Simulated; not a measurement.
### Question
Each is relaxed and computed with PBEsol in a plane-wave PAW code. Which is the only metal?
A) AlInSb2, R3m (Al on 3a, In on 3a, Sb on 3a, Sb on 3a)
B) Ca3SbN, anti-perovskite
C) YSb, rock salt
D) NaF, rock salt

### Answer
C, YSb, rock salt. YSb: metal; Ca3SbN: gap 0.33 eV (direct); AlInSb2: gap 0.41 eV (direct); NaF: gap 6.20 eV (direct). Standing as an ambient phase not checked: YSb, rock salt; Ca3SbN, anti-perovskite; AlInSb2, R3m (Al on 3a, In on 3a, Sb on 3a, Sb on 3a). Perhaps ordered models of mixed-site phases: AlInSb2, R3m (Al on 3a, In on 3a, Sb on 3a, Sb on 3a). All cells were relaxed under the symmetry of their starts (and spin orders); stability against distortions was not tested throughout. Rows with no word on spin ran without spin polarisation. Spin–orbit coupling is left out wherever it is not named.

Potentials: the later of the program's two PAW sets.
